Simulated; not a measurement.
Input file for the program:

Input:
```yaml
crystal:
  lattice:
    - [0.0, 1.785, 1.785]
    - [1.785, 0.0, 1.785]
    - [1.785, 1.785, 0.0]
  atoms:
    - { symbol: C, position: [0.5, 0.5, 0.5] }
    - { symbol: C, position: [0.75, 0.75, 0.75] }
kpoints:
  mp_grid: { grid: [11, 11, 11] }
hamiltonian:
  xc: r2scan
  dispersion: d4
  pseudopotentials: { kind: paw }
scf:
  occupations: { method: gaussian, width: 0.05 }
relax:
  f_tol: 0.02
  max_steps: 150
  cell: {}
output: { eigenvalues: true }
```

Output (shortened):

```
Pseudopotential: C, paw, valence charge 4
Functional definition: r2SCAN
Crystal: 2 atoms, lattice volume = 11.375 Å³
Basis set: ecut = 500 eV, 283 PW (Γ), exchange–correlation on 80×80×80 points (64 copies of the dense FFT grid, shifted against one another)
Bands: 8, of which v1, the nominal top of the filled ones, is band 4 counted from 1 (3 counted from 0)
Symmetry: 48 space group operations
Space group: Fd-3m (ITA 227), of the structure as read, at distance tolerance 2.2e-5 Å
k-points: 56 of 1331
SCF iter   1: F=—  HF=-503.231103 eV  |F-HF|=—  |Δ(HF+E_count)|=         —  Δρ=8.85e-3  dr2=2.39e-3  dr2_τ=3.78e-1  ethr=1.77e-3  ⟨swp⟩=5.0  Hψ=3000  notcnv=0
preconditioner: auto → none
SCF iter   2: F=—  HF=-503.286554 eV  |F-HF|=—  |Δ(HF+E_count)|=   5.55e-2  Δρ=5.57e-3  dr2=9.75e-4  dr2_τ=5.72e-5  ethr=2.99e-5  ⟨swp⟩=2.0  Hψ=1344  notcnv=0
SCF iter   3: F=—  HF=-503.286580 eV  |F-HF|=—  |Δ(HF+E_count)|=   2.56e-5  Δρ=1.87e-3  dr2=1.19e-4  dr2_τ=1.62e-5  ethr=1.22e-5  ⟨swp⟩=2.0  Hψ=636  notcnv=0
SCF iter   4: F=—  HF=-503.286613 eV  |F-HF|=—  |Δ(HF+E_count)|=   3.32e-5  Δρ=3.92e-4  dr2=5.19e-6  dr2_τ=3.31e-7  ethr=1.49e-6  ⟨swp⟩=1.4  Hψ=511  notcnv=0
SCF iter   5: F=—  HF=-503.286615 eV  |F-HF|=—  |Δ(HF+E_count)|=   1.85e-6  Δρ=9.45e-5  dr2=3.05e-7  dr2_τ=3.29e-8  ethr=6.49e-8  ⟨swp⟩=1.5  Hψ=519  notcnv=0
SCF iter   6: F=-503.286615 eV  HF=-503.286615 eV  |F-HF|=9.62e-10  |Δ(HF+E_count)|=   1.80e-7  Δρ=5.96e-6  dr2=1.16e-9  dr2_τ=1.66e-10  ethr=1.25e-9  ⟨swp⟩=5.1  Hψ=2246  notcnv=0
SCF 1 converged in 6 iterations: F = -503.286615 eV  dr2 = 1.16e-9
relax step   1: F+E_penalty+E_count = -503.28661488 eV  Δ(F+E_penalty+E_count) = +0.000e0 eV  max|allowed force component| = 5.551e-17 eV/Å  Δτ_max = 0.0000 Å  P = -5.758 GPa  Ω = 11.375 Å³  (6 SCF iters, dr2 threshold 1.00e-7 eV, accepted)
Crystal: 2 atoms, lattice volume = 11.285 Å³
iter 1 solved again at ethr=4.69e-6 eV; its pass at ethr=3.10e-3 eV (dr2=3.75e-4 eV) is discarded
SCF iter   1: F=—  HF=-503.288668 eV  |F-HF|=—  |Δ(HF+E_count)|=         —  Δρ=1.92e-3  dr2=3.60e-4  dr2_τ=3.98e-4  ethr=4.69e-6  ⟨swp⟩=1.0  Hψ=3310  notcnv=0
preconditioner: auto → none
SCF iter   2: F=—  HF=-503.288928 eV  |F-HF|=—  |Δ(HF+E_count)|=   2.59e-4  Δρ=8.13e-4  dr2=6.60e-5  dr2_τ=2.27e-6  ethr=4.51e-6  ⟨swp⟩=2.0  Hψ=635  notcnv=0
SCF iter   3: F=—  HF=-503.288920 eV  |F-HF|=—  |Δ(HF+E_count)|=   7.88e-6  Δρ=5.94e-5  dr2=1.97e-7  dr2_τ=2.51e-8  ethr=2.50e-9  ⟨swp⟩=4.5  Hψ=2727  notcnv=0
SCF iter   4: F=-503.288920 eV  HF=-503.288920 eV  |F-HF|=4.62e-9  |Δ(HF+E_count)|=   1.30e-8  Δρ=1.13e-5  dr2=9.02e-9  dr2_τ=1.09e-9  ethr=2.46e-9  ⟨swp⟩=2.1  Hψ=1594  notcnv=0
SCF 2 converged in 4 iterations: F = -503.288920 eV  dr2 = 9.02e-9
relax step   2: F+E_penalty+E_count = -503.28891968 eV  Δ(F+E_penalty+E_count) = -2.305e-3 eV  max|allowed force component| = 1.203e-16 eV/Å  Δτ_max = 0.0000 Å  P = -2.258 GPa  Ω = 11.285 Å³  energy of the carried Pulay correction = +4.218e-5 eV  (4 SCF …
Crystal: 2 atoms, lattice volume = 11.227 Å³
iter 1 solved again at ethr=1.97e-6 eV; its pass at ethr=3.10e-3 eV (dr2=1.57e-4 eV) is discarded
SCF iter   1: F=—  HF=-503.289242 eV  |F-HF|=—  |Δ(HF+E_count)|=         —  Δρ=1.24e-3  dr2=1.51e-4  dr2_τ=1.66e-4  ethr=1.97e-6  ⟨swp⟩=1.0  Hψ=3286  notcnv=0
preconditioner: auto → none
SCF iter   2: F=—  HF=-503.289350 eV  |F-HF|=—  |Δ(HF+E_count)|=   1.08e-4  Δρ=5.29e-4  dr2=2.78e-5  dr2_τ=9.61e-7  ethr=1.89e-6  ⟨swp⟩=2.0  Hψ=637  notcnv=0
SCF iter   3: F=-503.289346 eV  HF=-503.289346 eV  |F-HF|=1.02e-8  |Δ(HF+E_count)|=   3.50e-6  Δρ=3.91e-5  dr2=8.34e-8  dr2_τ=1.07e-8  ethr=2.50e-9  ⟨swp⟩=4.1  Hψ=2698  notcnv=0
SCF 3 converged in 3 iterations: F = -503.289346 eV  dr2 = 8.34e-8
relax step   3: F+E_penalty+E_count = -503.28934613 eV  Δ(F+E_penalty+E_count) = -4.265e-4 eV  max|allowed force component| = 3.146e-16 eV/Å  Δτ_max = 0.0000 Å  P = +0.043 GPa  Ω = 11.227 Å³  energy of the carried Pulay correction = +6.920e-5 eV  (3 SCF …
Crystal: 2 atoms, lattice volume = 11.227 Å³
iter 1 solved again at ethr=2.59e-8 eV; its pass at ethr=3.10e-3 eV (dr2=2.07e-6 eV) is discarded
SCF iter   1: F=—  HF=-503.289278 eV  |F-HF|=—  |Δ(HF+E_count)|=         —  Δρ=4.73e-5  dr2=8.32e-8  dr2_τ=3.59e-8  ethr=2.59e-8  ⟨swp⟩=3.1  Hψ=4391  notcnv=0
preconditioner: auto → none
SCF iter   2: F=—  HF=-503.289277 eV  |F-HF|=—  |Δ(HF+E_count)|=   1.22e-6  Δρ=2.21e-5  dr2=1.46e-8  dr2_τ=2.06e-9  ethr=1.04e-9  ⟨swp⟩=1.3  Hψ=477  notcnv=0
SCF iter   3: F=—  HF=-503.289277 eV  |F-HF|=—  |Δ(HF+E_count)|=   1.49e-8  Δρ=2.21e-6  dr2=8.69e-11  dr2_τ=4.77e-11  ethr=1.83e-10  ⟨swp⟩=2.1  Hψ=677  notcnv=0
SCF iter   4: F=-503.289277 eV  HF=-503.289277 eV  |F-HF|=1.08e-12  |Δ(HF+E_count)|=  2.69e-10  Δρ=1.53e-7  dr2=2.23e-12  dr2_τ=1.01e-13  ethr=1.00e-12  ⟨swp⟩=5.8  Hψ=1699  notcnv=0
SCF 4 converged in 4 iterations: F = -503.289277 eV  dr2 = 2.23e-12
relax step   4: F+E_penalty+E_count = -503.28927667 eV  Δ(F+E_penalty+E_count) = +6.946e-5 eV  max|allowed force component| = 2.498e-16 eV/Å  Δτ_max = 0.0000 Å  P = +0.047 GPa  Ω = 11.227 Å³  stress off target by 4.74e-2 GPa  SCF on the basis re-selected at …
basis re-selected at this cell: Δ(F+E_penalty+E_count) = +6.946e-5 eV, ΔP = +0.004 GPa vs the last step
the relaxation is at rest under the 48 symmetry operations that the run kept from its start: a minimum is not shown …
SCF converged after 4 iterations
Stability not checked: this state was not tested for a lower state beside it, because too few of the mixer's solves of this state at the end of the SCF gave a …
Free energy (F): -503.289277 eV
Harris-Foulkes:  -503.289277 eV  (|F-HF|=1.08e-12)
Internal energy: -503.289277 eV  (E = F + TS)
E sigma→0 (E₀):  -503.289277 eV
Fermi energy:    15.662016 eV
--- Per-component energies (eV) ---
  E_band       = 31.240729
  E_kinetic    = 184.866126
  E_local      = -120.406308  (includes V_loc(G=0)·N_el)
  E_nonlocal   = 52.648646
  E_hartree    = 26.540849
  E_xc         = -96.052452
  E_vxc        = -132.739568  (∫ρ·V_xc dr)
  E_paw        = -201.497849  (= ΣΔE_a)
  E_vpaw       = -13.213138  (= ΣTr[D̂ρ^β])
  E_aug_tail   = 0.000009  (compensation charges beyond the density's cutoff)
  E_vtau       = 7.003278  (kinetic-family band-sum trace: ∫τ·v_τ [+ j·A + Jᵃ·Aᵃ] dr)
  E_ewald      = -349.160604
  E_disp       = -0.178146  (pairwise vdW)
  E_core_change = -0.049547  (= ΣΔE_core)
  E_smearing   =  0.000000  (= −TS)
  E_closure    = 0.000000  (closes the sum)
  Σ components = -503.289277   (vs F -503.289277, Δ=0.00e0)
  [band-id]    e_kinetic+e_local+e_nonlocal+2·e_hartree+e_vxc+e_vpaw+e_augmentation_tail+e_vtau = 31.240744   (vs E_band 31.240729, Δ=1.43e-5)
--- Forces (eV/Å), atoms counted from 1 ---
  atom   1  C      0.00000000     0.00000000     0.00000000
  atom   2  C      0.00000000     0.00000000     0.00000000
  max |Σ_I F_I| component: 3.52e-16 eV/Å
--- Stress (GPa, compression-positive) ---
        0.047434       0.000000       0.000000
        0.000000       0.047434       0.000000
        0.000000       0.000000       0.047434
  P = ⅓ Tr σ = 0.0474 GPa (0.474 kbar)
--- Band table (eV; the first three rows and the last of 56) ---
  k-point 0: bands = ["-9.3400", "13.4758", "13.4758", "13.4758", "19.3851", "19.3851", "19.3851", "27.4961"]
  k-point 1: bands = ["-9.0995", "11.9412", "13.0705", "13.0705", "19.9178", "19.9178", "20.2676", "27.7331"]
  k-point 2: bands = ["-8.3816", "8.9085", "12.2316", "12.2316", "21.0132", "21.0132", "21.4778", "28.4044"]
  k-point 55: bands = ["-0.1115", "1.1558", "4.0762", "5.7212", "23.1907", "25.5224", "26.8648", "27.2785"]
--- Relaxed structure (3 steps of the walk, 3 accepted, 1 SCFs on fresh bases) ---
  F+E_penalty+E_count = -503.28927667 eV   max|allowed force component| = 2.498e-16 eV/Å   (the final SCF, on the basis selected at the relaxed cell)
  cell:  # Å, volume = 11.2272 Å³
    - [0.0, 1.7772447696475997, 1.7772447696475997]
    - [1.7772447696475997, 0.0, 1.7772447696475997]
    - [1.7772447696475997, 1.7772447696475997, 0.0]
  atoms:
    - { symbol: C, position: [0.5, 0.5, 0.5] }
    - { symbol: C, position: [0.75, 0.75, 0.75] }
```

Cost: around 11 core-seconds (rough) on shared cores.

Symmetry was held in the r²SCAN+D4 relaxation.

Potentials: the later of the program's two PAW sets.

The program is a plane-wave DFT code.
